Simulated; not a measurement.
## Al7C: balancing the decomposition

Theory: DFT PBE, scalar-relativistic, plane waves, PAW. Settings: cutoff 420 eV, Γ-centred meshes spaced at most about 0.3 Å⁻¹, and about 0.25 Å⁻¹ or finer for metals (2π included), Gaussian smearing. No spin polarisation.

The zero of energy is the elements' standard structures at the same level; no fitted shifts are applied.

Temperature and zero-point effects are left out. The reference form of C is held partly by dispersion forces, which this level lacks.

A trial structure of Al7C (reached from: CuPt7 type (Fm-3m); relaxed: space group Fm-3m (No. 225), a = 7.878 Å) has a formation energy of 0.523 eV/atom. At its composition the lowest mixture among the elements and 1 reference phase computed alike (others may be missing) consists of these:

```csv
phase,source,ΔE_f (eV/atom)
Al (solid),element,0.000
Al4C3 (R-3m),COD,-0.089
```

**Question.** Write the balanced decomposition and find its energy per atom, per formula unit and per mole of formula units.

**Answer.** Balancing Al and C gives 3 Al7C → 17 Al + Al4C3. The left side holds 24 atoms, and the products take 17/24 (Al) and 7/24 (Al4C3) of them. The mixture therefore lies at 17/24 × (0.000) + 7/24 × (-0.089) = -0.026 eV/atom. The reaction energy is -0.026 − (0.523) = -0.549 eV/atom. Times 8 atoms that is -4.392 eV per Al7C, and times 96.485 it is -424 kJ per mole of Al7C. Decomposition is downhill, so the trial structure is unstable against this mixture.
